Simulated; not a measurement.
**Y3GeC, a known structure type with other elements, at an estimated volume**

```
CELL_PARAMETERS angstrom
0.00000 6.45444 0.00000
6.45444 0.00000 0.00000
3.22722 3.22722 -4.83963
ATOMIC_POSITIONS crystal
Ge 0.75000 0.25000 0.50000
Ge 0.25000 0.75000 0.50000
Y 0.70000 0.20000 0.00000
Y 0.20000 0.30000 0.00000
Y 0.30000 0.80000 0.00000
Y 0.80000 0.70000 0.00000
C 0.00000 0.00000 0.00000
C 0.50000 0.50000 0.00000
Y 0.25000 0.25000 0.50000
Y 0.75000 0.75000 0.50000
```

Level: r2SCAN, spin-orbit coupling; 500 eV; 5×5×5 Γ-centred mesh; fermi-dirac occupations (width 0.012 eV); the program, fixed geometry.

The state carries no moments; the state need not be the lowest.

**Forces.** The largest is on Y4 (and as large on other atoms): 0.12 eV/Å, components (-0.08, 0.08, 0.00). It makes 79° with the line to a nearest neighbour, C7 at 2.33 Å.
**Stress.** The pressure is 10.6 GPa (compression positive), so with the atoms held at these fractions the cell would first expand. The principal stresses 6.3, 12.8, 12.8 GPa differ, so its shape would change too.
**Electronic structure.** It is a metal, with about 5.1 states/eV a cell as the mean within 0.25 eV of the Fermi level, mostly Y d (89 %).

Origin: a known structure type with other elements, at an estimated volume, so it need not be a known compound.

The run behind this (10 atoms in its input) needed 4.5 min on 4 threads (processor not recorded). The program was a development build.
